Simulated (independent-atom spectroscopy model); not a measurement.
Microprobe k-ratios of TcB₂

Material: TcB₂, density 7.445 g/cm³ (from a DFT-relaxed cell). Simulated microprobe data: single-scattering Monte Carlo (8000 tracks, Dirac elastic cross sections, Joy-Luo stopping), k-ratios against notional pure-element standards, absorption on the way out, no fluorescence or Coster-Kronig feeding. H to Be give no line. Absorption of lines under 1 keV comes from tables that are poor there, so their k-ratios are uncertain by tens of per cent; lines near an edge of the matrix are ill-defined too.

Beam 25 keV at normal incidence, take-off angle 40°.

| line | mass share (%) | k-ratio | k / mass fraction | escaping fraction | mean depth (nm) |
| --- | --- | --- | --- | --- | --- |
| Tc Lα | 82.1 | 0.819 | 1.00 | 0.72 | 550 |
| B Kα | 17.9 | 0.332 | 1.85 | 0.15 | 620 |

Run: 6.4 s of CPU time on 1 thread of Intel(R) Xeon(R) Processor @ 2.60GHz (shared host), peak memory 0.87 GiB. The time includes the standards where they had not yet been cached.
